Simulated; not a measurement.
LaSe (rock salt), relaxed with r²SCAN (plane waves, PAW): a = b = c = 6.106 Å, α = β = γ = 90.00°.

| Quantity | Value |
|---|---|
| ΔH_f (eV/atom) | -2.26 |

Question: The same phase is relaxed and computed with PBE in the same code. What are the cell and these values now?

Answer: a = 6.1057 Å, b = 6.1057 Å, c = 6.1057 Å, α = 90.00°, β = 90.00°, γ = 90.00°.

* **ΔH_f (eV/atom)**: -1.99

Standing as an ambient phase not checked: LaSe, rock salt. All cells were relaxed under the symmetry of their starts (and spin orders); stability against distortions was not tested throughout. Spin–orbit coupling is left out wherever it is not named.

Potentials: the later of the program's two PAW sets.

The program is a plane-wave DFT code.

Formation energies count from the lowest solids of the elements computed at the same level, not from gases.
